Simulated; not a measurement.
Relaxed-ion elastic tensor of InF3 in space group R-3c (No. 167; In on 6b, F on 18e) in GPa (Voigt order), plane-wave PAW PBEsol; density 4.68 g/cm³, 15.23 Å³ per atom.

```csv
,1,2,3,4,5,6
1,37.5,-10.6,18.7,-17.8,0.0,0.0
2,-10.6,37.5,18.7,17.8,0.0,0.0
3,18.7,18.7,61.8,0.0,0.0,0.0
4,-17.8,17.8,0.0,36.4,0.0,0.0
5,0.0,0.0,0.0,0.0,36.4,-17.8
6,0.0,0.0,0.0,0.0,-17.8,24.1
```

Problem. Is the crystal mechanically stable?

Solution. Yes: the smallest eigenvalue of C is 11.4 GPa.

Problem. Work out the Voigt, Reuss and Hill averages.

Solution. K_V = 21.2, K_R = 12.7, K_H = 16.9; G_V = 26.7, G_R = 14.4, G_H = 20.5 GPa.

Problem. Give Young's modulus, Poisson's ratio, Pugh's ratio and the universal anisotropy index.

Solution. E = 9KG/(3K + G) = 43.9 GPa; ν = 0.07; K/G = 0.82 (brittle by the Pugh limit of 1.75); A_U = 5G_V/G_R + K_V/K_R − 6 = 4.96.

Problem. Estimate the sound speeds and the Debye temperature.

Solution. v_l = √((K + 4G/3)/ρ) = 3080 m/s, v_t = √(G/ρ) = 2090 m/s, mean 2280 m/s; Θ = (h/k)(3n/4πV)^(1/3) v_m = 274 K.

Problem. Solve the Christoffel equation for the three sound speeds along x, y, z.

Solution. Eigenvalues of C_ijkl n_j n_l equal ρv². In km/s, slowest first: x 1.56, 2.83, 3.24; y 2.02, 2.27, 3.42; z 2.79, 2.79, 3.63.

Problem. How much does each axis shrink under pressure?

Solution. Linear compressibilities β_i = Σ_j S_ij (j = 1 to 3): x 45, y 45, z -11 per TPa.

The first step of the workflow began from a Materials Project structure, measured or hypothetical; the Crystallography Open Database files this formula in space group No. 167, but the cells were not matched. Whether it is the stable phase at ambient conditions was not checked. Symmetry was held in the PBEsol relaxation; its stability against distortions is not shown here.

Potentials: the later of the program's two PAW sets.
